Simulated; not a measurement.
B:
```
B
1.0
    2.43812     1.40765     4.16627
   -2.43812     1.40765     4.16627
    0.00000    -2.81530     4.16627
B
12
Direct
  0.01062   0.65382   0.01062
  0.98938   0.34618   0.98938
  0.01062   0.01062   0.65382
  0.98938   0.98938   0.34618
  0.65382   0.01062   0.01062
  0.34618   0.98938   0.98938
  0.22159   0.62980   0.22159
  0.77841   0.37020   0.77841
  0.22159   0.22159   0.62980
  0.77841   0.77841   0.37020
  0.62980   0.22159   0.22159
  0.37020   0.77841   0.77841
```

Relaxed with PBEsol. Special points in fractions of this cell's reciprocal vectors: Γ (0.000, 0.000, 0.000); T (0.500, 0.500, 0.500); H2 (0.757, 0.243, 0.500); H0 (0.500, -0.243, 0.243); L (0.500, 0.000, 0.000); S0 (0.371, -0.371, 0.000); S2 (0.629, 0.000, 0.371); F (0.500, 0.000, 0.500).

### Question
List the band energies nearest the valence-band maximum at these points for PBEsol (plane waves, PAW).

### Answer
In eV from the valence-band maximum; about four levels below and three above (degenerate sets whole), none deeper than 8.9 eV; points with the same levels are listed once.

```
k                     below           above
--  -----------------------  --------------
Γ   -1.48 -0.86 -0.86 -0.36  1.34 4.54 4.54
T    -3.10 -1.96 -1.96 0.00  2.51 2.73 2.73
H2  -2.52 -2.33 -1.96 -1.80  1.63 2.60 3.03
L   -2.80 -1.97 -1.76 -0.60  1.87 3.19 3.55
S0  -2.81 -2.40 -2.07 -1.73  1.77 2.12 3.08
F   -3.05 -2.64 -2.17 -1.95  1.39 2.58 2.79
```

Space group R-3m (α-B12). The PBEsol relaxation kept the symmetry of its start.

Potentials: the earlier of the program's two PAW sets. The files were generated under PBE; for other functionals the program regenerates the frozen cores, and for LDA and PBEsol the local potential too.
